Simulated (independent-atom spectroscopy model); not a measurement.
**YbCrO₄: photoelectron survey**

Material: YbCrO₄, density 6.2 g/cm³ (from a cell in the Crystallography Open Database). Peak areas are calculated for a homogeneous solid (computed cross sections, dipole angular factors, TPP-2M paths, tabulated binding energies of the elements, no chemical shifts). The TPP-2M gap parameter is set to 0, which shortens the paths if the solid is an insulator. Listed are full shells bound by more than 14 eV, with kinetic energy above 150 eV and area above 1 % of the strongest (a doublet is listed only if both partners pass the cuts on binding and kinetic energy, and then whole if its stronger partner passes 1 %); Auger lines and the 2s levels of N, O and F are left out, and shallow levels are bands in real solids.

Input settings:

```yaml
task: "xps"
elements: ["Yb", "Cr", "O"]
counts: [1, 1, 4]
density: 6.2   # g/cm^3
photon_energy: 1486.7   # eV
source_analyser_angle: 90   # deg
valence_electrons: 38
tpp_gap_parameter: 0.0   # eV
```

Conditions: photon energy 1486.7 eV, 90° between source and analyser.

```tsv
binding energy (eV)	assignment	relative intensity
24.1	Yb 5p3/2	6.6
30.3	Yb 5p1/2	3.2
42.2	Cr 3p	12.4
52.0	Yb 5s	3.6
74.1	Cr 3s	6.9
182.4	Yb 4d5/2	77.8
191.2	Yb 4d3/2	53.4
339.7	Yb 4p3/2	42.7
388.7	Yb 4p1/2	17.9
480.5	Yb 4s	15.3
532.0	O 1s	100.0
574.1	Cr 2p3/2	57.3
583.8	Cr 2p1/2	29.4
696.0	Cr 2s	29.8
```
